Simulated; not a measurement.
ZrO$_{2}$:
```
ZrO2
1.0
    5.28732     0.00000     0.00000
    0.00000     5.07261     0.00000
    0.00000     0.00000     5.09796
Zr O
4 8
Cartesian
  0.16171   1.35135   1.26857
  5.12561   3.72126   3.81755
  2.80538   3.72126   1.26857
  2.48195   1.35135   3.81755
  1.93436   0.34313   0.54617
  3.35296   4.72948   3.09515
  4.57802   4.72948   0.54617
  0.70930   0.34313   3.09515
  1.21152   2.72031   0.00014
  4.07581   2.35230   2.54912
  3.85518   2.35230   0.00014
  1.43215   2.72031   2.54912
```

This is the r²SCAN-relaxed structure.

**Question.** All from r²SCAN in a plane-wave PAW code, unless another level is named. Estimate the Bader charges.

**Answer.** Zr +2.69, O -1.35 to -1.34 e.

Space group Pca2_1. The r²SCAN relaxation kept the symmetry of its start. No spin polarisation was allowed.

Potentials: the later of the program's two PAW sets.
